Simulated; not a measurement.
# Guessed and relaxed cells of YbZn

A trial structure of YbZn was built thus: species swapped into a database cell of TiNb (Cmmm, No. 65), with Yb on the Ti sites and Zn on the Nb sites. Lengths were set from tabulated atomic sizes, so they are only a guess.

start:

Space group Cmmm (No. 65). a = 3.538 Å, b = 4.998 Å, c = 5.008 Å, α = 90.00°, β = 90.00°, γ = 90.00°
```json
{"atom": "Yb", "site": "2c", "symmetry": "mmm", "x": "0.5000", "y": "0.0000", "z": "0.5000"}
{"atom": "Zn", "site": "2a", "symmetry": "mmm", "x": "0.0000", "y": "0.0000", "z": "0.0000"}
```

Theory: DFT PBE, scalar-relativistic, plane waves, PAW. Cutoff 420 eV, Gaussian smearing, Γ-centred meshes. Cell and atoms relax first on a coarse mesh, the cell is then made exact in the group found at 0.06 to 0.08 Å, and last on a converged mesh; the steps can't lower the symmetry of their start. No spin polarisation.

end:

Space group Pm-3m (No. 221). a = 3.589 Å, b = 3.589 Å, c = 3.589 Å, α = 90.00°, β = 90.00°, γ = 90.00°
```json
{"atom": "Yb", "site": "1b", "symmetry": "m-3m", "x": "0.5000", "y": "0.5000", "z": "0.5000"}
{"atom": "Zn", "site": "1a", "symmetry": "m-3m", "x": "0.0000", "y": "0.0000", "z": "0.0000"}
```

The symmetry goes from Cmmm (No. 65) to Pm-3m (No. 221). The end has the caesium chloride type. The volume per atom grows by 4.5 %, from 22.1 to 23.1 Å³. The shortest distance goes from 3.06 Å (Yb–Yb and Zn–Zn) to 3.11 Å (Yb–Zn).

```json
{"Volume per atom": "23.12 Å³", "Density": "8.56 g/cm³", "Energy over the elements": "−0.32 eV/atom", "Gap on the 12×12×12 mesh of the 2-atom cell": "0 eV (a metal)"}
```

The zero of energy is the elements' standard structures at the same level; no fitted shifts are applied. Whether it is stable depends on the other phases of the system, which aren't compared here.

The last run used Gaussian smearing of 0.10 eV. The 4f shell of Yb is treated without a Hubbard U. Trial moments died out on the coarse mesh, so the last step has no spin; another magnetic start might hold. A structure relaxed within its symmetry needn't be a true minimum.

Wall time of the runs with 2 atoms in the input, where recorded: PBE single point, 7 s; PBE cell relaxation (2 runs), 12 to 63 s each. They ran on one thread of Intel Xeon at 2.7 GHz. Launch command: `dft run input.yaml --threads 1 --pin off --max-ram 2560MiB --backend cpu --events-out ev --progress --plain --runs-dir out`. This isn't a like-for-like benchmark. The hosts were shared with other jobs. The program was a development build.
